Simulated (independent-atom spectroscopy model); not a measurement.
Calculated: angle-resolved photoelectron peak ratio of a uniform film on a substrate, with effective attenuation lengths from TPP-2M inelastic mean free paths (nominal band gaps) corrected for elastic scattering by the single-scattering albedo, Dirac-Hartree-Slater cross sections, magic-angle geometry in the dipole approximation. Angles are from the surface normal. Film V (5.63 g/cm³) on Al₂O₃ (3.95 g/cm³), photon energy 9251.7 eV, peaks V 1s (film) and Al 1s (substrate).

Attenuation lengths: 5.07 nm for the film peak in the film, 9.49 nm for the substrate peak in the film and 12.7 nm in the substrate.

Q: The model is R = R∞·[1 − exp(−d/(L_f cos θ))]/exp(−d/(L_s cos θ)), with L_f and L_s the lengths of the film and substrate peaks in the film, and R∞ = 4.809 the ratio of the two bulk signals. How thick is the film?

```csv
emission angle (°),film/substrate ratio
0,1.05
10,1.07
20,1.12
30,1.22
40,1.38
45,1.50
50,1.65
55,1.85
```

A: d = 1.1 nm. At normal emission 1 − exp(−d/L_f) = 0.195 and exp(−d/L_s) = 0.891, which gives R ≈ 1.05.
